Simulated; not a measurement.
An unnamed-code run. Input:

Unnamed-code input:
```yaml
crystal:
  lattice:
    - [3.9183082436, 0.0, 0.0]
    - [0.0, 3.9183082436, 0.0]
    - [0.0, 0.0, 3.9183082436]
  atoms:
    - { symbol: Sc, position: [0.0, 0.0, 0.0] }
    - { symbol: Ir, position: [0.0, 0.5, 0.5] }
    - { symbol: Ir, position: [0.5, 0.0, 0.5] }
    - { symbol: Ir, position: [0.5, 0.5, 0.0] }
kpoints:
  mp_grid: { grid: [11, 11, 11] }
  band_path:
    path:
      - [[0.0, 0.0, 0.0], [0.0, 0.5, 0.0], [0.5, 0.5, 0.0], [0.0, 0.0, 0.0], [0.5, 0.5, 0.5], [0.0, 0.5, 0.0]]  # Γ-X-M-Γ-R-X
      - [[0.5, 0.5, 0.5], [0.5, 0.5, 0.0]]  # R-M
    npoints: 18
hamiltonian:
  xc: r2scan
  pseudopotentials: { kind: paw }
scf:
  n_extra_bands: 8
  convergence: { dr2_threshold: 0.0000000001 }
  occupations: { method: gaussian, width: 0.1 }
checkpoint: { write: metal.run }
output:
  forces: true
  stress: true
  eigenvalues: true
  cutoff_correction: 700 eV
  dos:
    e_range: [-15.0, 12.0]
    de: 0.05
    nscf_kmesh: { grid: [16, 16, 16] }
    projected: { site_lists: { cell: [Ir, Sc] } }
```

Output (shortened):

```
Pseudopotentials: kind: paw
Pseudopotential: Sc, paw, valence charge 11
Pseudopotential: Ir, paw, valence charge 17
Functional definition: r2SCAN
Crystal: 4 atoms, lattice volume = 60.158 Å³
Basis set: ecut = 500 eV, 1551 PW (Γ), exchange–correlation on 120×120×120 points (64 copies of the dense FFT grid, shifted against one another)
Bands: 39, of which v1, the nominal top of the filled ones, is band 31 counted from 1 (30 counted from 0)
Symmetry: 48 space group operations
Space group: Pm-3m (ITA 221), of the structure as read, at distance tolerance 3.9e-5 Å
k-points: 56 of 1331
PAW frozen core: Sc, regenerated for the run's functional
PAW frozen core: Ir, regenerated for the run's functional
Initial wavefunctions: pseudopotential atomic-orbital guess
Eigensolver: davidson
Functional: x = r2scan, c = r2scan; τ floored in thin density (d = 2e-4 eV/Å³)
SCF iter   1: F=—  HF=-37989.382806 eV  |F-HF|=—  |Δ(HF+E_count)|=         —  Δρ=2.42e-2  dr2=5.22e-1  dr2_τ=1.84e-1  ethr=1.77e-3  ⟨swp⟩=5.0  Hψ=7022  notcnv=0  defer=13
all-band conjugate gradients solve this SCF's bands
preconditioner: auto → Kerker (q_TF=auto, 2.742 Å⁻¹)
SCF iter   2: F=—  HF=-37989.426320 eV  |F-HF|=—  |Δ(HF+E_count)|=   4.35e-2  Δρ=8.12e-3  dr2=5.28e-2  dr2_τ=1.15e-2  ethr=8.42e-4  ⟨swp⟩=2.0  Hψ=2984  notcnv=0  defer=89
SCF iter   3: F=—  HF=-37989.425769 eV  |F-HF|=—  |Δ(HF+E_count)|=   5.51e-4  Δρ=2.64e-3  dr2=2.92e-3  dr2_τ=3.06e-4  ethr=8.52e-5  ⟨swp⟩=2.0  Hψ=2677  notcnv=0  defer=89
SCF iter   4: F=—  HF=-37989.426812 eV  |F-HF|=—  |Δ(HF+E_count)|=   1.04e-3  Δρ=6.55e-4  dr2=6.31e-4  dr2_τ=1.74e-5  ethr=4.70e-6  ⟨swp⟩=2.0  Hψ=3385  notcnv=0  defer=89
SCF iter   5: F=—  HF=-37989.426810 eV  |F-HF|=—  |Δ(HF+E_count)|=   2.13e-6  Δρ=2.49e-4  dr2=2.30e-5  dr2_τ=3.93e-6  ethr=1.02e-6  ⟨swp⟩=2.1  Hψ=2809  notcnv=0  defer=89
SCF iter   6: F=—  HF=-37989.426804 eV  |F-HF|=—  |Δ(HF+E_count)|=   6.30e-6  Δρ=5.90e-5  dr2=1.39e-6  dr2_τ=1.56e-7  ethr=3.71e-8  ⟨swp⟩=2.0  Hψ=2992  notcnv=0  defer=89
SCF iter   7: F=—  HF=-37989.426813 eV  |F-HF|=—  |Δ(HF+E_count)|=   9.28e-6  Δρ=1.71e-5  dr2=1.62e-7  dr2_τ=5.25e-9  ethr=2.24e-9  ⟨swp⟩=2.0  Hψ=2954  notcnv=0  defer=89
SCF iter   8: F=—  HF=-37989.426813 eV  |F-HF|=—  |Δ(HF+E_count)|=   2.14e-7  Δρ=5.79e-6  dr2=2.51e-8  dr2_τ=9.04e-10  ethr=2.61e-10  ⟨swp⟩=2.0  Hψ=2962  notcnv=0  defer=89
SCF iter  10: F=-37989.426813 eV  HF=-37989.426813 eV  |F-HF|=2.18e-11  |Δ(HF+E_count)|=  6.77e-10  Δρ=1.77e-7  dr2=1.28e-11  dr2_τ=8.98e-13  ethr=1.00e-12  ⟨swp⟩=7.7  Hψ=9447  notcnv=0
SCF 1 converged in 10 iterations: F = -37989.426813 eV  dr2 = 1.28e-11
NSCF: frozen V_eff on 110 k-points
NSCF: frozen V_eff on 165 k-points
SCF converged after 10 iterations
Free energy (F): -37989.426813 eV
Harris-Foulkes:  -37989.426813 eV  (|F-HF|=2.18e-11)
Internal energy: -37989.406313 eV  (E = F + TS)
E sigma→0 (E₀):  -37989.416563 eV
Entropy (-TS):   -0.020500 eV (-5.125 meV/atom)
Estimated correction to a cutoff of 700 eV: -0.010211 eV
Fermi energy:    21.248549 eV
--- Per-component energies (eV) ---
  E_band       = -513.943294
  E_kinetic    = 2136.493613
  E_local      = -4237.951619  (includes V_loc(G=0)·N_el)
  E_nonlocal   = 304.429676
  E_hartree    = 1599.410183
  E_xc         = -869.003308
  E_vxc        = -1146.125158  (∫ρ·V_xc dr)
  E_paw        = -28713.687470  (= ΣΔE_a)
  E_vpaw       = -841.570319  (= ΣTr[D̂ρ^β])
  E_aug_tail   = -0.000034  (compensation charges beyond the density's cutoff)
  E_vtau       = 71.960084  (kinetic-family band-sum trace: ∫τ·v_τ [+ j·A + Jᵃ·Aᵃ] dr)
  E_ewald      = -8207.908183
  E_core_change = -1.189172  (= ΣΔE_core)
  E_smearing   = -0.020500  (= −TS)
  E_closure    = 0.000000  (closes the sum)
  Σ components = -37989.426813   (vs F -37989.426813, Δ=0.00e0)
  [band-id]    e_kinetic+e_local+e_nonlocal+2·e_hartree+e_vxc+e_vpaw+e_augmentation_tail+e_vtau = -513.943389   (vs E_band -513.943294, Δ=-9.54e-5)
--- Forces (eV/Å), atoms counted from 1 ---
  atom   1  Sc     0.00000000     0.00000000     0.00000000
  atom   2  Ir     0.00000000     0.00000000     0.00000000
  atom   3  Ir     0.00000000     0.00000000     0.00000000
  atom   4  Ir     0.00000000     0.00000000     0.00000000
  max |Σ_I F_I| component: 0.0 eV/Å
--- Stress (GPa, compression-positive) ---
        0.000209       0.000000       0.000000
        0.000000       0.000209       0.000000
        0.000000       0.000000       0.000209
  P = ⅓ Tr σ = 0.0002 GPa (0.002 kbar)
  The stress holds the Pulay correction. Without it, at fixed plane waves, as pw.x and ABINIT print it: P = -0.1223 GPa
  The stress includes an estimate of the error left by incomplete SCF convergence (largest component 0.0001 GPa).
--- Band table (eV; the first three rows and the last of 56) ---
  k-point 0: bands = ["-72.6174", "-72.5601", "-72.5601", "-29.1682", "-29.1254", "-29.1254", "-29.1254", "-28.7810", "-28.7810", "-28.7810", "-28.6547", "-28.6547", "-28.6547", "-6.8717", "-6.8717", "-6.8717", "11.8588", "14.8519", "15.2593", "15.2593", "15.5952", "15.5952", "15.5952", "19.2722", "19.2722", "19.2722", "21.3591", "21.3591", "22.8285", "23.4235", "23.4235", "23.4235", "24.3284", "24.3284", "24.3284", "25.9058", "25.9058", "26.9082", "26.9082"]
  k-point 1: bands = ["-72.6164", "-72.5612", "-72.5601", "-29.1927", "-29.1203", "-29.1203", "-29.0962", "-28.7826", "-28.7826", "-28.7815", "-28.6601", "-28.6585", "-28.6585", "-6.8780", "-6.8729", "-6.8729", "11.9780", "14.9302", "15.3076", "15.3627", "15.6390", "15.6729", "15.6729", "19.1926", "19.3067", "19.3067", "21.2441", "21.3700", "22.6813", "22.6813", "22.7019", "23.4239", "23.7372", "24.8042", "24.8042", "25.8414", "25.9267", "26.9002", "27.0519"]
  k-point 2: bands = ["-72.6134", "-72.5641", "-72.5601", "-29.2247", "-29.1056", "-29.1056", "-29.0505", "-28.7876", "-28.7876", "-28.7828", "-28.6756", "-28.6684", "-28.6684", "-6.8948", "-6.8761", "-6.8761", "12.3261", "15.1513", "15.4387", "15.6638", "15.7658", "15.9041", "15.9041", "18.9712", "19.3914", "19.3914", "20.9159", "21.3891", "21.6227", "21.6227", "22.3350", "22.4828", "23.4249", "24.9140", "24.9140", "25.6695", "25.7851", "26.8801", "27.7241"]
  k-point 55: bands = ["-72.5798", "-72.5787", "-72.5787", "-29.3154", "-29.1802", "-29.0227", "-29.0227", "-29.0055", "-28.7349", "-28.7349", "-28.6241", "-28.6241", "-28.6231", "-6.9017", "-6.8995", "-6.8995", "14.7158", "14.7959", "14.7959", "15.6094", "18.1314", "18.1314", "18.2264", "18.9691", "19.1342", "19.1342", "19.9642", "19.9642", "20.9840", "21.6374", "21.6374", "22.0123", "22.8747", "23.2824", "23.2824", "25.3349", "25.3349", "25.5805", "26.3445"]
  band table: 39 of 39 bands, residual norms ≤ 1.0e-3 eV
```

Cost: around 50 core-seconds (rough) on shared cores.

The workflow started from a Materials Project entry (that database holds measured and hypothetical structures alike); the Crystallography Open Database copy checked does not list it. With Sc and Ir taken as one species the cell has the higher symmetry Fm-3m, so it may be an ordered model of a mixed-site phase. Its standing as an ambient phase is unchecked. The cell was relaxed with r²SCAN under the symmetry of its start; whether a distortion lowers the energy is not shown. The run is not spin-polarised. Spin–orbit coupling is left out wherever it is not named.

Potentials: the later of the program's two PAW sets.

The unnamed code is a plane-wave DFT program.
